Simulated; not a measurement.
BeSnP2, ordered on the zincblende lattice (P-4m2) with 4 atoms a cell at its r2SCAN geometry, run in a plane-wave code at 4 levels of theory. Non-magnetic throughout. Whether this structure exists isn't addressed.

The PBE+SOC input:
```yaml
crystal:
  lattice:
    - [3.8603581546, 0.0, 0.0]
    - [0.0, 3.8603581546, 0.0]
    - [0.0, 0.0, 5.3845528538]
  atoms:
    - { symbol: Be, position: [0.0, 0.0, 0.0] }
    - { symbol: P, position: [0.0, 0.5, 0.2043383487] }
    - { symbol: Sn, position: [0.5, 0.5, 0.5] }
    - { symbol: P, position: [0.5, 0.0, 0.7956616513] }
kpoints:
  mp_grid: { grid: [6, 6, 6] }
  band_path:
    path:
      - [0.0, 0.0, 0.0]
      - [0.0, 0.5, 0.0]
      - [0.5, 0.5, 0.0]
      - [0.0, 0.0, 0.5]
      - [0.0, 0.5, 0.5]
      - [0.5, 0.5, 0.5]
    npoints: 1
hamiltonian:
  xc: pbe
scf:
  occupations: { method: fermi_dirac, width: 0.02 }
  n_extra_bands: 10
magnetization:
  noncollinear: true
  spin_orbit: true
output:
  forces: true
  stress: true
  eigenvalues: true
```

Main results, then, where recorded, the levels near the gap in eV from the Fermi energy (columns number the bands from 0), one row a point of the path (Γ, X, M, Z, R, A):
```
Crystal: 4 atoms, lattice volume = 80.243 Å³
Symmetry: 8 space group operations + 8 with time reversal
Magnetic group: BNS 115.284 (UNI 944)
```
```
Basis set: ecut = 420 eV, 1545 PW (Γ)
k-points: 40 of 216 (time reversal used)
SCF converged after 8 iterations
Free energy (F): -7631.373443 eV
Fermi energy:    7.373372 eV
--- Forces (eV/Å), atoms counted from 1 ---
  atom   1  Be      0.00000      0.00000      0.00000
  atom   2  P       0.00000      0.00000    -0.25407
  atom   3  Sn      0.00000      0.00000      0.00000
  atom   4  P       0.00000      0.00000      0.25407
--- Stress (GPa, compression-positive) ---
        1.059141       0.000000       0.000000
        0.000000       1.059141       0.000000
        0.000000       0.000000       1.390981
  P = ⅓ Tr σ = 1.1698 GPa (11.698 kbar)
```
```tsv
band_16	band_17	band_18	band_19	band_20	band_21	band_22	band_23	band_24	band_25	band_26	band_27	band_28	band_29	band_30	band_31
-3.193	-3.193	-3.129	-3.129	-0.753	-0.753	-0.318	-0.318	-0.251	-0.251	0.992	0.992	1.526	1.526	2.800	2.800
-4.310	-4.310	-4.172	-4.172	-3.395	-3.395	-1.693	-1.693	-1.608	-1.608	2.623	2.623	3.326	3.326	4.013	4.013
-5.050	-5.050	-3.449	-3.449	-3.106	-3.106	-3.028	-3.028	-2.354	-2.354	0.250	0.250	0.959	0.959	1.044	1.044
-3.020	-3.020	-2.309	-2.309	-2.274	-2.274	-1.993	-1.993	-1.858	-1.858	1.768	1.768	1.837	1.837	3.533	3.533
-5.811	-5.811	-1.709	-1.709	-1.559	-1.559	-1.498	-1.498	-1.073	-1.073	0.687	0.687	2.664	2.664	3.523	3.523
-4.758	-4.758	-4.743	-4.743	-3.967	-3.967	-3.862	-3.862	-3.096	-3.096	3.765	3.765	4.059	4.059	4.150	4.150
```

With PBE+SOC the valence top lies at Γ and the conduction bottom at M, 0.50 eV higher; the smallest vertical gap, at Γ, is 1.24 eV.

Problem. In the first input these blocks are replaced (the band path and keys that only write files left aside):
```yaml
hamiltonian:
  xc: r2scan
scf:
  occupations: { method: fixed }
  n_extra_bands: 5
```
(magnetization left out)
What comes out?

Solution.
```
Basis set: ecut = 500 eV, 1983 PW (Γ)
k-points: 40 of 216 (time reversal used)
SCF converged after 6 iterations
Free energy (F): -7651.429179 eV
Fermi energy:    6.957949 eV
--- Forces (eV/Å), atoms counted from 1 ---
  atom   1  Be      0.00000      0.00000      0.00000
  atom   2  P       0.00000      0.00000      0.00087
  atom   3  Sn      0.00000      0.00000      0.00000
  atom   4  P       0.00000      0.00000    -0.00087
--- Stress (GPa, compression-positive) ---
       -0.036185       0.000000       0.000000
        0.000000      -0.036185       0.000000
        0.000000       0.000000      -0.040754
  P = ⅓ Tr σ = -0.0377 GPa (-0.377 kbar)
```
```tsv
band_8	band_9	band_10	band_11	band_12	band_13	band_14	band_15
-3.003	-3.003	-0.428	0.000	0.000	1.613	2.069	3.500
-4.190	-4.018	-3.216	-1.471	-1.377	3.253	3.971	4.690
-4.996	-3.276	-2.914	-2.914	-2.142	0.756	1.543	1.543
-2.839	-2.084	-2.084	-1.717	-1.717	2.321	2.434	4.232
-5.758	-1.430	-1.326	-1.303	-0.815	1.302	3.323	4.109
-4.697	-4.620	-3.757	-3.757	-2.909	4.432	4.741	4.741
```
With r2SCAN the valence top lies at Γ and the conduction bottom at M, 0.76 eV higher; the smallest vertical gap, at Γ, is 1.61 eV. The mean stress is close to zero (-0.04 GPa).

HSE06. Against the first input these blocks differ (the band path and keys that only write files left aside):
```yaml
kpoints:
  mp_grid: { grid: [4, 4, 4] }
hamiltonian:
  xc: hse06
scf:
  occupations: { method: fixed }
  n_extra_bands: 5
```
(magnetization left out)

```
Basis set: ecut = 420 eV, 1545 PW (Γ)
k-points: 18 of 64 (time reversal used)
Exchange kernel: α = 0.2500, screened, ω = 0.2079 Å⁻¹, Wigner–Seitz truncation, v(0) = 1036.1732 eV·Å³, q-mesh 4×4×4
hybrid outer 1: dexx = +8.181e-3 eV, tail = 2.31e-5 eV
hybrid outer 2: dexx = +3.061e-7 eV, tail = 1.60e-8 eV, Δε = 2.67e-3 eV, ΔF = 3.09e-4 eV/Å
hybrid SCF converged: 2 outer / 10 inner (+4 warm-up)
Free energy (F): -7634.528615 eV
Fermi energy:    6.679206 eV
--- Forces (eV/Å), atoms counted from 1 ---
  atom   1  Be      0.00000      0.00000      0.00000
  atom   2  P       0.00000      0.00000      0.03660
  atom   3  Sn      0.00000      0.00000      0.00000
  atom   4  P       0.00000      0.00000    -0.03660
--- Stress (GPa, compression-positive) ---
       -0.413339       0.000000       0.000000
        0.000000      -0.413339       0.000000
        0.000000       0.000000      -1.186728
  P = ⅓ Tr σ = -0.6711 GPa (-6.711 kbar)
```
```tsv
band_8	band_9	band_10	band_11	band_12	band_13	band_14	band_15
-3.157	-3.157	-0.394	0.000	0.000	2.050	2.424	3.873
-4.467	-4.191	-3.357	-1.488	-1.482	3.750	4.431	5.261
-5.353	-3.386	-3.034	-3.034	-2.291	1.197	1.904	1.904
-2.952	-2.184	-2.184	-1.781	-1.781	2.744	2.880	4.707
-6.126	-1.461	-1.429	-1.320	-0.849	1.731	3.735	4.667
-5.027	-4.810	-3.921	-3.921	-3.105	5.090	5.254	5.254
```

With HSE06 the valence top lies at Γ and the conduction bottom at M, 1.20 eV higher; the smallest vertical gap, at Γ, is 2.05 eV. With the atoms held, the mean pressure is -0.7 GPa (compression positive). (The program warns that its thresholds are loose for a hybrid's stress.)

DDH-PBE0. Against the first input these blocks differ (the band path and keys that only write files left aside):
```yaml
crystal:
  host: atoms
kpoints:
  mp_grid: { grid: [4, 4, 4] }
hamiltonian:
  xc:
    exchange: pbe
    correlation: pbe
    exx: { coeff: inverse_dielectric }
scf:
  occupations: { method: fixed }
  n_extra_bands: 5
```
(magnetization left out)

```
ε∞ on k-mesh 4×4×2 of a primitive cell: xx 10.8627, yy 10.8627, zz 10.9849; 3/Tr ε∞, of that cell with its empty space = 0.0917143400004277
Basis set: ecut = 420 eV, 1545 PW (Γ)
k-points: 18 of 64 (time reversal used)
hybrid outer 1: dexx = +7.128e-4 eV, tail = 7.31e-7 eV
hybrid outer 2: dexx = +3.383e-9 eV, tail = 3.19e-9 eV, Δε = 3.11e-4 eV, ΔF = 1.74e-4 eV/Å
hybrid SCF converged: 2 outer / 8 inner (+4 warm-up)
Free energy (F): -7630.981148 eV
Fermi energy:    6.825483 eV
--- Forces (eV/Å), atoms counted from 1 ---
  atom   1  Be      0.00000      0.00000      0.00000
  atom   2  P       0.00000      0.00000    -0.13915
  atom   3  Sn      0.00000      0.00000      0.00000
  atom   4  P       0.00000      0.00000      0.13915
--- Stress (GPa, compression-positive) ---
        0.679828       0.000000       0.000000
        0.000000       0.679828       0.000000
        0.000000       0.000000       0.127364
  P = ⅓ Tr σ = 0.4957 GPa (4.957 kbar)
```
```tsv
band_8	band_9	band_10	band_11	band_12	band_13	band_14	band_15
-2.997	-2.997	-0.418	0.000	0.000	1.787	2.268	3.615
-4.220	-4.028	-3.229	-1.448	-1.394	3.464	4.162	4.908
-5.017	-3.239	-2.898	-2.898	-2.165	1.007	1.744	1.744
-2.833	-2.086	-2.086	-1.707	-1.707	2.546	2.639	4.392
-5.788	-1.410	-1.341	-1.280	-0.816	1.472	3.479	4.383
-4.709	-4.611	-3.769	-3.769	-2.948	4.690	4.965	4.965
```

The DDH-PBE0 gap is indirect, 1.01 eV (Γ to M), below the direct gap of 1.79 eV at Γ. The mean pressure at these positions is +0.5 GPa, compression counted positive. (The program warns that its thresholds are loose for a hybrid's stress.)

The hybrids run on coarser meshes, which limits their stresses and small splittings of levels.

Totals of different functionals, or with and without spin-orbit coupling, can't be compared.

Only the levels marked +SOC include spin-orbit coupling.

The meshes of the hybrids are coarse, so their gaps aren't converged to the digits shown.

Timing: 8 timed runs behind this (inputs of 4 atoms) needed 9 to 72 s of wall time each (median 19 s), on 2 threads (processor not recorded). For example: PBE band structure, 9 s; r2SCAN single point, 9.2 s; r2SCAN relaxation, 18 s; PBE relaxation, 19 s; HSE06 single point, 43 s. Each time covers all that its run computed. The program was a development build.
